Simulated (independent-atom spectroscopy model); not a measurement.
Model calculation of the specular X-ray reflectivity by Parratt recursion with Névot-Croce roughness and Henke factors; no beam divergence or background; θ is the grazing angle of incidence, not 2θ. Photon energy 17479.3 eV (λ = 0.7093 Å).

Problem. A film of W lies on Si (density 2.33 g/cm³, roughness 0.14 nm). What thickness, density and surface roughness give this curve?

(θ (°), log₁₀ R): (0.100, -0.04), (0.150, -0.08), (0.200, -0.15), (0.250, -0.32), (0.300, -0.77), (0.350, -1.99), (0.400, -2.06), (0.450, -1.73), (0.500, -1.93), (0.550, -2.56), (0.600, -5.07), (0.650, -2.88), (0.700, -2.65), (0.750, -2.81), (0.800, -3.36), (0.850, -4.98), (0.900, -3.68), (0.950, -3.37), (1.000, -3.44), (1.050, -3.83), (1.100, -4.65), (1.150, -4.38), (1.200, -3.99), (1.250, -3.98), (1.300, -4.22), (1.350, -4.70), (1.400, -4.82), (1.450, -4.54), (1.500, -4.46), (1.550, -4.59), (1.600, -4.88), (1.650, -5.07), (1.700, -4.98), (1.750, -4.90), (1.800, -4.96), (1.850, -5.12), (1.900, -5.28), (1.950, -5.31), (2.000, -5.28), (2.050, -5.30)

Solution. The curve was made with thickness 7.49 nm, density 17.65 g/cm³ and roughness 0.4 nm. In a fit the fringe spacing fixes the thickness, the fringe contrast, and the critical angle where the film's is the higher one, the density, and the decay at high angle the roughness. Three successive clear minima on this grid, from 1.4° to 1.95°, give λ/(2Δsin θ) ≈ 7.4 nm without a refraction correction.
